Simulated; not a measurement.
AlB$_{2}$:
```yaml
crystal:
  lattice:
    - [3.00894, 0.00000, 0.00000]
    - [-1.50447, 2.60582, 0.00000]
    - [0.00000, 0.00000, 3.27984]
  atoms:
    - { symbol: Al, position: [0.00000, 0.00000, 0.00000] }
    - { symbol: B, position: [0.66667, 0.33333, 0.50000] }
    - { symbol: B, position: [0.33333, 0.66667, 0.50000] }
```

Relaxed with PBE. Special points in fractions of this cell's reciprocal vectors: Γ (0.000, 0.000, 0.000); M (0.500, 0.000, 0.000); K (0.333, 0.333, 0.000); A (0.000, 0.000, 0.500); L (0.500, 0.000, 0.500); H (0.333, 0.333, 0.500).

Problem. List the band energies nearest the Fermi level at these points for PBE in a plane-wave PAW code.

Solution. In eV from the Fermi level; about four levels below and three above (degenerate sets whole), none deeper than 8.9 eV; … stands for higher levels left out; points with the same levels are listed once.

```
k                    below                above
-  -----------------------  -------------------
Γ  -5.23 -1.64 -1.64 -0.75       3.34 3.34 6.84
M              -4.68 -1.48       0.99 1.27 3.22
K                        –  0.21 0.21 4.14 4.14
A              -1.00 -1.00       4.45 4.45 6.37
L        -6.92 -5.12 -4.00       3.62 4.72 4.74
H  -8.12 -5.23 -5.23 -1.68               8.85 …
```

Space group P6/mmm. The cell was relaxed with PBE under the symmetry of its start.

Potentials: the earlier of the program's two PAW sets.
